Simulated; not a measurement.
One crystal and one scan (scan of one atom of the cell) at two levels, PBE (plane waves to 420 eV, PAW, scalar-relativistic) and r2SCAN (plane waves to 500 eV, PAW, scalar-relativistic), each from its own relaxed cell and on its own mesh. The cell shown is that of PBE.

CoPtO2 (delafossite type, space group R-3m)

```yaml
crystal:
  lattice:
    - [1.42684, 0.82379, 5.96805]
    - [-1.42684, 0.82379, 5.96805]
    - [0.00000, -1.64757, 5.96805]
  atoms:
    - { symbol: Pt, position: [0.00000, 0.00000, 0.00000] }
    - { symbol: Co, position: [0.50000, 0.50000, 0.50000] }
    - { symbol: O, position: [0.11235, 0.11235, 0.11235] }
    - { symbol: O, position: [0.88765, 0.88765, 0.88765] }
```

In each cell atom 2 (Co, nearest neighbour O at 1.913 Å; its periodic images, 2.9 Å or more away, move with it) moves by s·(0.577, 0.577, 0.577) (along Cartesian [111]), the rest being held.

The energy includes the smearing's −TS. CoPtO2 is run without spin polarisation and with no Hubbard U. CoPtO2 was placed on the delafossite prototype; in this space group it isn't among the measured cells at hand, so whether it has been observed is unchecked. CoPtO2 was relaxed with its symmetry unable to fall. Spin-orbit coupling is left out, though Pt is heavy. (PBE) On this mesh the relaxed cell isn't quite at rest: it carries a pressure of -0.2 GPa (compression positive) at the zero of the scan. (r2SCAN) On this mesh the relaxed cell isn't quite at rest: it carries a pressure of -0.1 GPa (compression positive) at the zero of the scan. With partly filled bands, energies and forces of such displacements shift with the k mesh and the smearing. Both scans cover s from -0.380 to 0.380 Å.

ΔE (meV/cell), each from the undisplaced structure of its own level:

```csv
s (Å),PBE,r2SCAN
-0.380,1802,2152
-0.304,1188,1387
-0.228,675,780
-0.152,300,346
-0.076,75,withheld
0.000,0,0
0.076,75,withheld
0.152,300,346
0.228,675,780
0.304,1188,1387
0.380,1802,2152
```

Q: Estimate the r2SCAN value at -0.076 from the PBE value there and the ratio of the two levels in the two nearest given rows on that side of the minimum.

A: At -0.152 and -0.228 the ratio r2SCAN/PBE averages 1.154, which gives 1.154 × 75 = 87 meV/cell. The calculation gives 86 meV/cell, +14.7 % against PBE.

(For displaced atoms, the force is minus the slope of the energy, and its curvature is a force constant, which sets phonon frequencies.)
